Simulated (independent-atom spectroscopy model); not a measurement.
Simulated ion backscattering from a thin film (Rutherford cross sections with L'Ecuyer screening, mean atomic weights, no energy loss or resonances); ideal resolution, and atoms about as light as the ion give no peak. Conditions: 2 MeV ⁴He ions, scattering angle 160°.

Task: Which composition gives this spectrum?

| energy (keV) | relative intensity |
| --- | --- |
| 742 | 13.9 |
| 1208 | 3.8 |
| 1675 | 100.0 |
| 1692 | 87.3 |

In this model the signal per atom, relative to the largest, is 0.0340 for the peak at 742, 0.131 for the peak at 1208, 0.859 for the peak at 1675, 1.00 for the peak at 1692.

A. Sr₂Nb₄PO₁₃
B. Sr₂Nb₂P₂O₁₃
C. Sr₄Nb₃PO₁₄
D. Sr₂Nb₂PO₁₄

Result: C. Assignments: 742 O, 1208 P, 1675 Sr, 1692 Nb. Intensity over signal per atom gives O 13.9/0.0340 ≈ 410, P 3.8/0.131 ≈ 29, Sr 100.0/0.859 ≈ 120, Nb 87.3/1.00 ≈ 87, in the ratio 14 : 1 : 4 : 3.
